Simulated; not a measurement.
Input file for the program:

Input:
```yaml
crystal:
  lattice:
    - [4.1884822074, 0.0, 0.0]
    - [0.0, 5.6866992794, 0.0]
    - [0.0, 0.0, 30.0]
  periodic: [true, true, false]
  atoms:
    - { symbol: Te, position: [0.0, 0.0, 0.5] }
    - { symbol: Te, position: [0.5, 0.3372934226, 0.5343226333] }
    - { symbol: Te, position: [0.5, 0.6627065774, 0.4656773667] }
kpoints:
  mp_grid: { grid: [8, 6, 1] }
basis: { xc_grid: 2 }
hamiltonian:
  xc: pbe
  pseudopotentials: { kind: paw }
scf:
  occupations: { method: gaussian, width: 0.005 }
relax:
  f_tol: 0.005
  max_steps: 150
output:
  eigenvalues: true
  stress: true
  write_potential: true
  volumetric_format: []
```

Output (shortened):

```
WARN output.stress: scf.convergence.dr2_threshold = 2.5e-8 eV (the default of a walk held to its f_tol) is looser than the 3e-10 eV advised for a printed …
Pseudopotential: Te, paw, valence charge 16
Functional definition: PBE
Crystal: 3 atoms, lattice volume = 714.559 Å³
Basis set: ecut = 420 eV, 13931 PW (Γ), exchange–correlation on 60×80×432 points (8 copies of the dense FFT grid, shifted against one another)
Bands: 29, of which v1, the nominal top of the filled ones, is band 24 counted from 1 (23 counted from 0)
Symmetry: 4 space group operations
Space group: P2/m (ITA 10), of the structure as read, at distance tolerance 8.9e-5 Å
k-points: 20 of 48
SCF iter   1: F=—  HF=-20939.674432 eV  |F-HF|=—  |Δ(HF+E_count)|=         —  Δρ=6.97e-4  dr2=5.20e-3  ethr=1.77e-3  ⟨swp⟩=18.1  Hψ=4308  notcnv=0
preconditioner: auto → Resta (q_TF=auto, 1.740 Å⁻¹)
SCF iter   2: F=—  HF=-20939.673879 eV  |F-HF|=—  |Δ(HF+E_count)|=   5.53e-4  Δρ=3.27e-4  dr2=9.46e-4  ethr=1.08e-5  ⟨swp⟩=5.7  Hψ=1711  notcnv=0  defer=20
SCF iter   3: F=—  HF=-20939.674959 eV  |F-HF|=—  |Δ(HF+E_count)|=   1.08e-3  Δρ=1.42e-4  dr2=1.56e-4  ethr=1.97e-6  ⟨swp⟩=6.4  Hψ=1421  notcnv=0  defer=20
SCF iter   4: F=—  HF=-20939.675371 eV  |F-HF|=—  |Δ(HF+E_count)|=   4.12e-4  Δρ=3.97e-5  dr2=1.60e-5  ethr=3.25e-7  ⟨swp⟩=6.0  Hψ=1256  notcnv=0  defer=20
SCF iter   5: F=—  HF=-20939.675385 eV  |F-HF|=—  |Δ(HF+E_count)|=   1.46e-5  Δρ=1.69e-5  dr2=4.85e-6  ethr=3.34e-8  ⟨swp⟩=3.1  Hψ=1189  notcnv=0  defer=20
iter 6 did not close the SCF: its close was put off until two iterations running show no level that it waits for move by more than its bar …
SCF iter   6: F=-20939.675386 eV  HF=-20939.675386 eV  |F-HF|=1.82e-7  |Δ(HF+E_count)|=   4.97e-7  Δρ=4.35e-6  dr2=2.50e-7  ethr=1.30e-9  ⟨swp⟩=24.8  Hψ=6057  notcnv=0
iter 7 did not close the SCF: its close was put off until two iterations running show no level that it waits for move by more than its bar …
SCF iter   7: F=-20939.675386 eV  HF=-20939.675386 eV  |F-HF|=8.86e-8  |Δ(HF+E_count)|=   2.17e-7  Δρ=1.54e-6  dr2=1.65e-8  ethr=5.21e-10  ⟨swp⟩=14.2  Hψ=4869  notcnv=0
SCF iter   8: F=-20939.675386 eV  HF=-20939.675386 eV  |F-HF|=8.28e-9  |Δ(HF+E_count)|=   8.67e-8  Δρ=3.78e-7  dr2=8.61e-10  ethr=3.44e-11  ⟨swp⟩=13.0  Hψ=4015  notcnv=0
SCF 1 converged in 8 iterations: F = -20939.675386 eV  dr2 = 8.61e-10
relax step   1: F+E_penalty+E_count = -20939.67538617 eV  Δ(F+E_penalty+E_count) = +0.000e0 eV  max|allowed force component| = 5.280e-2 eV/Å  Δτ_max = 0.0000 Å  (8 SCF iters, dr2 threshold 6.25e-7 eV, accepted)
Crystal: 3 atoms, lattice volume = 714.559 Å³
iter 1 solved again at ethr=1.84e-6 eV; its pass at ethr=3.10e-3 eV (dr2=8.83e-4 eV) is discarded
SCF iter   1: F=—  HF=-20939.675373 eV  |F-HF|=—  |Δ(HF+E_count)|=         —  Δρ=3.31e-4  dr2=9.51e-4  ethr=1.84e-6  ⟨swp⟩=4.8  Hψ=2256  notcnv=0  defer=20
preconditioner: auto → Resta (q_TF=auto, 1.740 Å⁻¹)
SCF iter   2: F=—  HF=-20939.675160 eV  |F-HF|=—  |Δ(HF+E_count)|=   2.13e-4  Δρ=1.67e-4  dr2=1.79e-4  ethr=1.84e-6  ⟨swp⟩=4.0  Hψ=1321  notcnv=0  defer=20
SCF iter   3: F=—  HF=-20939.675149 eV  |F-HF|=—  |Δ(HF+E_count)|=   1.14e-5  Δρ=6.39e-5  dr2=4.21e-5  ethr=3.73e-7  ⟨swp⟩=2.4  Hψ=808  notcnv=0  defer=20
SCF iter   4: F=—  HF=-20939.675177 eV  |F-HF|=—  |Δ(HF+E_count)|=   2.78e-5  Δρ=1.85e-5  dr2=3.80e-6  ethr=8.77e-8  ⟨swp⟩=3.0  Hψ=837  notcnv=0  defer=20
SCF iter   5: F=—  HF=-20939.675177 eV  |F-HF|=—  |Δ(HF+E_count)|=   7.47e-9  Δρ=5.44e-6  dr2=2.16e-7  ethr=7.92e-9  ⟨swp⟩=3.8  Hψ=1257  notcnv=0  defer=20
SCF iter   6: F=-20939.675177 eV  HF=-20939.675177 eV  |F-HF|=1.32e-8  |Δ(HF+E_count)|=   1.50e-7  Δρ=1.23e-6  dr2=1.12e-8  ethr=3.63e-10  ⟨swp⟩=23.9  Hψ=5169  notcnv=0
SCF 2 converged in 6 iterations: F = -20939.675177 eV  dr2 = 1.12e-8
relax step   2: F+E_penalty+E_count = -20939.67517697 eV  Δ(F+E_penalty+E_count) = +2.092e-4 eV  max|allowed force component| = 6.737e-2 eV/Å  Δτ_max = 0.0246 Å  (6 SCF iters, dr2 threshold 1.74e-7 eV, rejected (line search))
Crystal: 3 atoms, lattice volume = 714.559 Å³
SCF iter   1: F=—  HF=-20939.676205 eV  |F-HF|=—  |Δ(HF+E_count)|=         —  Δρ=1.74e-4  dr2=2.61e-4  ethr=5.42e-6  ⟨swp⟩=6.3  Hψ=1689  notcnv=0  defer=20
preconditioner: auto → Resta (q_TF=auto, 1.740 Å⁻¹)
SCF iter   2: F=—  HF=-20939.676142 eV  |F-HF|=—  |Δ(HF+E_count)|=   6.25e-5  Δρ=8.83e-5  dr2=5.00e-5  ethr=5.43e-7  ⟨swp⟩=3.9  Hψ=1402  notcnv=0  defer=20
SCF iter   3: F=—  HF=-20939.676177 eV  |F-HF|=—  |Δ(HF+E_count)|=   3.44e-5  Δρ=3.35e-5  dr2=1.21e-5  ethr=1.04e-7  ⟨swp⟩=2.0  Hψ=775  notcnv=0  defer=20
SCF iter   4: F=—  HF=-20939.676176 eV  |F-HF|=—  |Δ(HF+E_count)|=   1.14e-6  Δρ=9.62e-6  dr2=9.54e-7  ethr=2.52e-8  ⟨swp⟩=3.1  Hψ=905  notcnv=0  defer=20
SCF iter   5: F=-20939.676176 eV  HF=-20939.676176 eV  |F-HF|=4.50e-8  |Δ(HF+E_count)|=   4.99e-8  Δρ=2.83e-6  dr2=5.67e-8  ethr=2.08e-10  ⟨swp⟩=21.8  Hψ=5902  notcnv=0
SCF 3 converged in 5 iterations: F = -20939.676176 eV  dr2 = 5.67e-8
relax step   3: F+E_penalty+E_count = -20939.67617586 eV  Δ(F+E_penalty+E_count) = -7.897e-4 eV  max|allowed force component| = 2.691e-3 eV/Å  Δτ_max = 0.0118 Å  (5 SCF iters, dr2 threshold 1.00e-7 eV, accepted)
Crystal: 3 atoms, lattice volume = 714.559 Å³
iter 1 solved again at ethr=1.18e-10 eV; its pass at ethr=3.10e-3 eV (dr2=5.67e-8 eV) is discarded
SCF iter   1: F=—  HF=-20939.676178 eV  |F-HF|=—  |Δ(HF+E_count)|=         —  Δρ=2.84e-6  dr2=5.67e-8  ethr=1.18e-10  ⟨swp⟩=1.0  Hψ=1640  notcnv=0
preconditioner: auto → Resta (q_TF=auto, 1.740 Å⁻¹)
SCF iter   2: F=-20939.676176 eV  HF=-20939.676176 eV  |F-HF|=2.38e-8  |Δ(HF+E_count)|=   2.18e-6  Δρ=1.43e-6  dr2=1.25e-8  ethr=5.21e-11  ⟨swp⟩=10.8  Hψ=4339  notcnv=0
SCF 4 converged in 2 iterations: F = -20939.676176 eV  dr2 = 1.25e-8
relax step   4: F+E_penalty+E_count = -20939.67617587 eV  Δ(F+E_penalty+E_count) = -1.173e-8 eV  max|allowed force component| = 2.716e-3 eV/Å  Δτ_max = 0.0000 Å  (2 SCF iters, accepted)
WARN: The output density's exchange-correlation potential varies sharply where the density is thin …
the relaxation is at rest under the 4 symmetry operations that the run kept from its start: a minimum is not shown …
SCF converged after 2 iterations
Stability not checked: this state was not tested for a lower state beside it, because too few of the mixer's solves of this state at the end of the SCF gave a …
Free energy (F): -20939.676176 eV
Harris-Foulkes:  -20939.676176 eV  (|F-HF|=2.38e-8)
Internal energy: -20939.676176 eV  (E = F + TS)
E sigma→0 (E₀):  -20939.676176 eV
Fermi energy:    -4.151886 eV
--- Per-component energies (eV) ---
  E_band       = -1425.150387
  E_kinetic    = 539.117683
  E_local      = -59926.429277  (includes V_loc(G=0)·N_el)
  E_nonlocal   = -931.093530
  E_hartree    = 30170.911938
  E_xc         = -371.140772
  E_vxc        = -309.796148  (∫ρ·V_xc dr)
  E_paw        = -13986.283007  (= ΣΔE_a)
  E_vpaw       = -1138.775992  (= ΣTr[D̂ρ^β])
  E_aug_tail   = -0.000590  (compensation charges beyond the density's cutoff)
  E_ewald      = 23565.241380
  E_smearing   =  0.000000  (= −TS)
  E_closure    = 0.000000  (closes the sum)
  Σ components = -20939.676176   (vs F -20939.676176, Δ=0.00e0)
  [band-id]    e_kinetic+e_local+e_nonlocal+2·e_hartree+e_vxc+e_vpaw+e_augmentation_tail = -1425.153979   (vs E_band -1425.150387, Δ=-3.59e-3)
--- Forces (eV/Å), atoms counted from 1 ---
  atom   1  Te     0.00000000     0.00000000     0.00000000
  atom   2  Te     0.00000000     0.00155324    -0.00271643
  atom   3  Te     0.00000000    -0.00155324     0.00271643
  max |Σ_I F_I| component: 4.34e-19 eV/Å
--- 2D stress c σ (N/m, compression-positive) ---
        0.241217       0.000000       0.000000
        0.000000       0.067993       0.000000
        0.000000       0.000000       0.000000
  P = ½ c Tr σ = 0.1546 N/m
--- Band table (eV; the first three rows and the last of 20) ---
  k-point 0: bands = ["-41.7435", "-41.7435", "-41.7362", "-41.6402", "-41.6357", "-41.5968", "-41.5963", "-41.5920", "-41.4769", "-41.4727", "-41.4714", "-41.4685", "-41.4652", "-41.4597", "-41.3761", "-17.6454", "-14.8647", "-14.3830", "-8.1833", "-8.0313", …
  k-point 1: bands = ["-41.7436", "-41.7429", "-41.7365", "-41.6396", "-41.6358", "-41.5974", "-41.5969", "-41.5917", "-41.4767", "-41.4737", "-41.4721", "-41.4680", "-41.4643", "-41.4597", "-41.3759", "-17.5457", "-15.4339", "-13.8775", "-8.3114", "-7.9735", …
  k-point 2: bands = ["-41.7438", "-41.7415", "-41.7375", "-41.6382", "-41.6358", "-41.5986", "-41.5979", "-41.5913", "-41.4760", "-41.4752", "-41.4735", "-41.4674", "-41.4629", "-41.4595", "-41.3756", "-17.2514", "-16.1529", "-13.3738", "-8.7074", "-7.4931", …
  k-point 19: bands = ["-41.7640", "-41.7348", "-41.7081", "-41.6407", "-41.6356", "-41.6011", "-41.5959", "-41.5901", "-41.4858", "-41.4744", "-41.4730", "-41.4709", "-41.4704", "-41.4596", "-41.3672", "-16.3786", "-15.4568", "-14.7563", "-9.6337", …
--- Relaxed structure (4 steps of the walk, 3 accepted, 0 SCFs on fresh bases) ---
  F+E_penalty+E_count = -20939.67617587 eV   max|allowed force component| = 2.716e-3 eV/Å
  cell:  # Å, volume = 714.5592 Å³
    - [4.1884822074, 0.0, 0.0]
    - [0.0, 5.6866992794, 0.0]
    - [0.0, 0.0, 30.0]
  atoms:
    - { symbol: Te, position: [0.0, 0.0, 0.5000000000000001] }
    - { symbol: Te, position: [0.5, 0.3388617388619895, 0.5345785402554464] }
    - { symbol: Te, position: [0.5, 0.6611382611380104, 0.46542145974455373] }
```

Cost: very roughly 110 core-seconds on shared cores.

This run is a variant of the relaxed cell: strain -1 % along x, +0 % along y, atoms relaxed.

The layer was typed in or built on a layer type; whether it exists free-standing was not checked. The strained cell keeps its size and symmetry.

Potentials: the later of the program's two PAW sets.

The program is a plane-wave DFT code.
